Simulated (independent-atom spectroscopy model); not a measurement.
# X-ray reflectivity of AlN / Al₂O₃

Simulated: specular X-ray reflectivity by Parratt recursion with Névot-Croce roughness and Henke factors; no beam divergence or background; θ is the grazing angle of incidence, not 2θ. Photon energy 8047.8 eV; layers from the top.

```
layer  density (g/cm³)  thickness (nm)  roughness of its top (nm)
  AlN             2.81            2.29                       0.19
Al₂O₃             3.95       substrate                        0.6
```

(θ (°), log₁₀ R): (0.100, 0.00), (0.150, -0.01), (0.200, -0.01), (0.250, -0.02), (0.300, -0.55), (0.350, -1.21), (0.400, -1.62), (0.450, -1.94), (0.500, -2.23), (0.550, -2.48), (0.600, -2.72), (0.650, -2.94), (0.700, -3.15), (0.750, -3.34), (0.800, -3.52), (0.850, -3.68), (0.900, -3.81), (0.950, -3.92), (1.000, -4.01), (1.050, -4.07), (1.100, -4.12), (1.150, -4.16), (1.200, -4.20), (1.250, -4.23), (1.300, -4.26), (1.350, -4.29), (1.400, -4.32), (1.450, -4.36), (1.500, -4.40), (1.550, -4.44), (1.600, -4.48), (1.650, -4.53), (1.700, -4.57), (1.750, -4.62), (1.800, -4.68), (1.850, -4.73), (1.900, -4.79), (1.950, -4.84), (2.000, -4.90), (2.050, -4.96), (2.100, -5.02), (2.150, -5.08), (2.200, -5.14), (2.250, -5.20), (2.300, -5.25), (2.350, -5.31), (2.400, -5.36), (2.450, -5.42), (2.500, -5.47), (2.550, -5.52), (2.600, -5.56), (2.650, -5.61), (2.700, -5.65), (2.750, -5.69), (2.800, -5.73), (2.850, -5.77), (2.900, -5.81), (2.950, -5.84), (3.000, -5.88), (3.050, -5.91)

The reflectivity stays below one half from 0.3° on. Away from its ends the grid shows no minima deeper than 0.02 in log₁₀ R, and log₁₀ R is -5.9 at 3.05°.
